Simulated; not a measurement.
LaC2:
```
CELL_PARAMETERS angstrom
     -1.92954     1.92954     3.24750
      1.92954    -1.92954     3.24750
      1.92954     1.92954    -3.24750
ATOMIC_POSITIONS crystal
  La 0.00000 0.00000 0.00000
  C  0.40109 0.40109 0.00000
  C  0.59891 0.59891 0.00000
```

Relaxed with LDA. Special points in fractions of this cell's reciprocal vectors: Γ (0.000, 0.000, 0.000); X (0.000, 0.000, 0.500); P (0.250, 0.250, 0.250); N (0.000, 0.500, 0.000); M (0.500, 0.500, -0.500); S (0.338, 0.662, -0.338); S0 (-0.338, 0.338, 0.338); R (-0.177, 0.177, 0.500); G (0.500, 0.500, -0.177).

Question: List the band energies nearest the Fermi level at these points for plane-wave PAW LDA.

Answer: In eV from the Fermi level; about four levels below and three above (degenerate sets whole), none deeper than 8.9 eV; points with the same levels are listed once.

```tsv
k	below	above
Γ	-3.14 -3.14 -0.09 -0.09	0.55 2.04 2.72
X	-3.43 -3.37 -2.93 -2.36	2.30 2.40 2.45
P	-3.39 -3.39 -2.07 -0.25 -0.25	2.42 2.42 2.73 2.74
N	-6.56 -4.97 -4.63 -2.10	1.12 1.59 2.20
M	-3.29 -3.29 -2.59 -0.75	2.48 2.52 2.54 2.54
S	-5.30 -4.69 -4.26 -2.96	1.32 1.69 1.94
R	-4.29 -3.48 -3.10 -0.71	2.07 2.37 2.51
```

Space group I4/mmm (MoSi2 or CaC2 type). The first step of the workflow began from a Materials Project structure, measured or hypothetical; the Crystallography Open Database files this formula in space group No. 139, but the cells were not matched. Whether it is the stable phase at ambient conditions was not checked. The LDA relaxation kept the symmetry of its start; whether a distortion lowers the energy is not shown. Spin–orbit coupling is left out wherever it is not named.

Potentials: the later of the program's two PAW sets.
